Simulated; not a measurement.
Input file for the program:

Input:
```yaml
crystal:
  lattice:
    - [3.5070915915, 0.0, 0.0]
    - [-1.7535457957, 3.0372304116, 0.0]
    - [0.0, 0.0, 5.458640433]
  atoms:
    - { symbol: Lu, position: [0.3333333333, 0.6666666667, 0.75] }
    - { symbol: Lu, position: [0.6666666667, 0.3333333333, 0.25] }
kpoints:
  mp_grid: { grid: [13, 13, 8] }
  band_path:
    path:
      - [[0.0, 0.0, 0.0], [0.5, 0.0, 0.0], [0.3333333333, 0.3333333333, 0.0], [0.0, 0.0, 0.0], [0.0, 0.0, 0.5], [0.5, 0.0, 0.5], [0.3333333333, 0.3333333333, 0.5], [0.0, 0.0, 0.5]]  # Γ-M-K-Γ-A-L-H-A
      - [[0.5, 0.0, 0.5], [0.5, 0.0, 0.0]]  # L-M
      - [[0.3333333333, 0.3333333333, 0.5], [0.3333333333, 0.3333333333, 0.0]]  # H-K
    npoints: 12
basis: { xc_grid: 2 }
hamiltonian:
  xc: pbe
  pseudopotentials: { kind: paw }
scf:
  n_extra_bands: 8
  convergence: { dr2_threshold: 0.0000000001 }
  occupations: { method: gaussian, width: 0.1 }
checkpoint: { write: metal.run }
output:
  forces: true
  stress: true
  eigenvalues: true
  cutoff_correction: 700 eV
  dos:
    e_range: [-15.0, 12.0]
    de: 0.05
    nscf_kmesh: { grid: [20, 20, 12] }
    projected: { site_lists: { cell: [Lu] } }
```

Output (shortened):

```
Lu: projections on atomic orbitals take those of the free atom [Kr 4d10] 4f14 5s2 5p6 5d1 6s2, of charge +0.00 (hamiltonian.pseudopotentials.projection_atoms) …
Pseudopotential: Lu, paw, valence charge 25
Functional definition: PBE
Crystal: 2 atoms, lattice volume = 58.145 Å³
Basis set: ecut = 420 eV, 1105 PW (Γ), exchange–correlation on 48×48×80 points (8 copies of the dense FFT grid, shifted against one another)
Bands: 33, of which v1, the nominal top of the filled ones, is band 25 counted from 1 (24 counted from 0)
Symmetry: 24 space group operations
Space group: P63/mmc (ITA 194), of the structure as read, at distance tolerance 3.9e-5 Å
k-points: 105 of 1352
SCF iter   1: F=—  HF=-29464.866620 eV  |F-HF|=—  |Δ(HF+E_count)|=         —  Δρ=1.96e-3  dr2=1.62e-3  ethr=1.77e-3  ⟨swp⟩=5.4  Hψ=14955  notcnv=0
preconditioner: auto → Kerker (q_TF=auto, 2.661 Å⁻¹)
SCF iter   2: F=—  HF=-29464.860688 eV  |F-HF|=—  |Δ(HF+E_count)|=   5.93e-3  Δρ=1.93e-3  dr2=1.81e-3  ethr=3.25e-6  ⟨swp⟩=3.4  Hψ=9936  notcnv=0  defer=1
SCF iter   3: F=—  HF=-29464.858871 eV  |F-HF|=—  |Δ(HF+E_count)|=   1.82e-3  Δρ=9.81e-4  dr2=5.46e-4  ethr=3.25e-6  ⟨swp⟩=3.1  Hψ=7891  notcnv=0  defer=1
SCF iter   4: F=—  HF=-29464.858762 eV  |F-HF|=—  |Δ(HF+E_count)|=   1.09e-4  Δρ=4.10e-4  dr2=9.76e-5  ethr=1.09e-6  ⟨swp⟩=2.0  Hψ=5862  notcnv=0  defer=1
SCF iter   5: F=—  HF=-29464.858755 eV  |F-HF|=—  |Δ(HF+E_count)|=   7.81e-6  Δρ=8.26e-5  dr2=3.37e-6  ethr=1.95e-7  ⟨swp⟩=2.0  Hψ=5605  notcnv=0  defer=1
SCF iter   6: F=—  HF=-29464.858757 eV  |F-HF|=—  |Δ(HF+E_count)|=   2.14e-6  Δρ=1.47e-5  dr2=7.35e-8  ethr=6.74e-9  ⟨swp⟩=2.4  Hψ=6195  notcnv=0  defer=1
SCF iter   7: F=—  HF=-29464.858756 eV  |F-HF|=—  |Δ(HF+E_count)|=   9.96e-7  Δρ=6.00e-6  dr2=1.11e-8  ethr=1.47e-10  ⟨swp⟩=3.0  Hψ=8196  notcnv=0  defer=1
SCF iter   8: F=—  HF=-29464.858755 eV  |F-HF|=—  |Δ(HF+E_count)|=   2.87e-7  Δρ=3.37e-6  dr2=1.78e-9  ethr=2.21e-11  ⟨swp⟩=3.7  Hψ=9128  notcnv=0  defer=1
SCF iter  10: F=-29464.858755 eV  HF=-29464.858755 eV  |F-HF|=1.46e-11  |Δ(HF+E_count)|=  2.62e-10  Δρ=1.53e-7  dr2=7.38e-12  ethr=1.00e-12  ⟨swp⟩=6.7  Hψ=17452  notcnv=0
SCF 1 converged in 10 iterations: F = -29464.858755 eV  dr2 = 7.38e-12
NSCF: frozen V_eff on 111 k-points
NSCF: frozen V_eff on 308 k-points
SCF converged after 10 iterations
Free energy (F): -29464.858755 eV
Harris-Foulkes:  -29464.858755 eV  (|F-HF|=1.46e-11)
Internal energy: -29464.841424 eV  (E = F + TS)
E sigma→0 (E₀):  -29464.850090 eV
Entropy (-TS):   -0.017331 eV (-8.665 meV/atom)
Estimated correction to a cutoff of 700 eV: -0.002277 eV
Fermi energy:    13.738653 eV
--- Per-component energies (eV) ---
  E_band       = -6.208024
  E_kinetic    = 835.742195
  E_local      = -13453.961577  (includes V_loc(G=0)·N_el)
  E_nonlocal   = 1153.191570
  E_hartree    = 5634.891554
  E_xc         = -435.490203
  E_vxc        = -515.388235  (∫ρ·V_xc dr)
  E_paw        = -14748.648759  (= ΣΔE_a)
  E_vpaw       = 704.424567  (= ΣTr[D̂ρ^β])
  E_aug_tail   = 0.000069  (compensation charges beyond the density's cutoff)
  E_ewald      = -8450.566273
  E_smearing   = -0.017331  (= −TS)
  E_closure    =  0.000000  (closes the sum)
  Σ components = -29464.858755   (vs F -29464.858755, Δ=0.00e0)
  [band-id]    e_kinetic+e_local+e_nonlocal+2·e_hartree+e_vxc+e_vpaw+e_augmentation_tail = -6.208303   (vs E_band -6.208024, Δ=-2.79e-4)
--- Forces (eV/Å), atoms counted from 1 ---
  atom   1  Lu     0.00000000     0.00000000     0.00000000
  atom   2  Lu     0.00000000     0.00000000     0.00000000
  max |Σ_I F_I| component: 2.78e-17 eV/Å
--- Stress (GPa, compression-positive) ---
        0.002606       0.000000       0.000000
        0.000000       0.002606       0.000000
        0.000000       0.000000       0.003945
  P = ⅓ Tr σ = 0.0031 GPa (0.031 kbar)
--- Band table (eV; the first three rows and the last of 105) ---
  k-point 0: bands = ["-42.4035", "-42.3669", "-13.3772", "-12.9462", "-12.9462", "-12.8592", "-12.8592", "-12.8240", "7.7133", "8.7906", "8.8007", "8.8094", "8.8310", "8.8310", "8.8366", "8.8366", "8.8481", "8.8481", "8.8565", "8.8809", "8.8809", "8.8998", …
  k-point 1: bands = ["-42.4021", "-42.3683", "-13.3573", "-12.9429", "-12.9429", "-12.8625", "-12.8625", "-12.8462", "7.8306", "8.7869", "8.8067", "8.8068", "8.8221", "8.8221", "8.8422", "8.8422", "8.8482", "8.8482", "8.8558", "8.8849", "8.8849", "8.8999", …
  k-point 2: bands = ["-42.3982", "-42.3723", "-13.3000", "-12.9335", "-12.9335", "-12.9091", "-12.8720", "-12.8720", "8.1726", "8.7835", "8.8000", "8.8147", "8.8147", "8.8175", "8.8310", "8.8310", "8.8530", "8.8631", "8.8631", "8.8905", "8.8905", "8.9004", …
  k-point 104: bands = ["-42.3676", "-42.3676", "-13.2660", "-13.2660", "-13.1204", "-13.1204", "-12.9188", "-12.9188", "8.8238", "8.8238", "8.8295", "8.8295", "8.8329", "8.8329", "8.8407", "8.8407", "8.8520", "8.8520", "8.8574", "8.8574", "8.8806", "8.8806", …
```

Cost: roughly 40 core-seconds on shared cores.

Space group P6_3/mmc (hcp (Mg type)). The PBE relaxation kept the symmetry of its start. Scalar-relativistic: spin–orbit coupling is off unless named, which matters more the heavier the elements.

Potentials: the later of the program's two PAW sets.

The program is a plane-wave DFT code.
